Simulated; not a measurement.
Hf₂O₃:
```cif
data_Hf2O3
_chemical_formula_sum 'Hf2 O3'
_space_group_name_H-M_alt 'P-4m2'
_space_group_IT_number 115
_space_group_name_Hall 'P -4 -2'
_cell_length_a 3.53122
_cell_length_b 3.53122
_cell_length_c 4.99688
_cell_angle_alpha 90.000
_cell_angle_beta 90.000
_cell_angle_gamma 90.000
loop_
_atom_site_label
_atom_site_type_symbol
_atom_site_symmetry_multiplicity
_atom_site_Wyckoff_symbol
_atom_site_fract_x
_atom_site_fract_y
_atom_site_fract_z
_atom_site_occupancy
Hf1 Hf 2 g 0.00000 0.50000 0.25013 1
O1 O 1 a 0.00000 0.00000 0.00000 1
O2 O 1 b 0.50000 0.50000 0.00000 1
O3 O 1 d 0.00000 0.00000 0.50000 1
```

Relaxed at zero pressure with the unnamed program at the PBEsol level (PAW).

### Question
The volume is raised by 9 % and shape and atoms relax at that volume. What pressure results, and how do the axes share the change?

### Answer
-15.4 GPa; a 2.9 %, b 2.9 %, c 3.0 %; the energy rises by 58 meV/atom.

### Question
Give the new structure.

### Answer

Space group P-4m2 (No. 115); a = b = 3.633 Å, c = 5.147 Å, α = β = γ = 90.00°

```tsv
atom	site	symmetry	x	y	z
Hf	2g	2mm.	0.0000	0.5000	0.2464
O	1a	-4m2	0.0000	0.0000	0.0000
O	1b	-4m2	0.5000	0.5000	0.0000
O	1d	-4m2	0.0000	0.0000	0.5000
```

The phase is kept; no other phase was compared at this pressure.

The start of the workflow was typed in or built on a structure type; neither database checked (COD, Materials Project) lists it. Its standing as an ambient phase is unchecked. The PBEsol relaxation kept the symmetry of its start; its stability against distortions is not shown here. The run is not spin-polarised. Scalar-relativistic: spin–orbit coupling is off unless named, which matters more the heavier the elements.

Potentials: the earlier of the program's two PAW sets. The files were generated under PBE; for other functionals the program regenerates the frozen cores, and for LDA and PBEsol the local potential too.
